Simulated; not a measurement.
A scan (energy against volume; even scaling of the relaxed cell, symmetry kept) gave these values. All values below come from r2SCAN (plane waves to 500 eV, PAW, scalar-relativistic).

The bulk modulus at fixed cell shape B₀ (third-order Birch-Murnaghan fit) comes out as 97.1 GPa, the pressure derivative B₀′ (fit) comes out as 4.7 and the equilibrium volume of the fit is 20.81 Å³/atom.

Problem. Of these crystals, all scanned alike, which one is it?
(A) CuAu (CuAu type, space group P4/mmm)
(B) ZrB₂ (AlB2 type, space group P6/mmm)
(C) La₂SeO₂ (space group P-3m1)
(D) CsGeI₃ (space group R3m)

Solution. C, La₂SeO₂ (space group P-3m1). The others have, for the bulk modulus at fixed cell shape: ZrB2 243 GPa, CsGeI3 10.5 GPa, CuAu 158 GPa

All were relaxed with their symmetry unable to fall. CuAu is run without spin polarisation. La2SeO2 is run without spin polarisation. Spin-orbit coupling is left out. The relaxation of CsGeI3 began in Cm and ended in this group. ZrB2 is run without spin polarisation. With the shape held, the modulus is that of even scaling; a crystal free to change shape is softer.

(Under strain, the slope of the energy per volume gives the stress and its curvature an elastic modulus.)
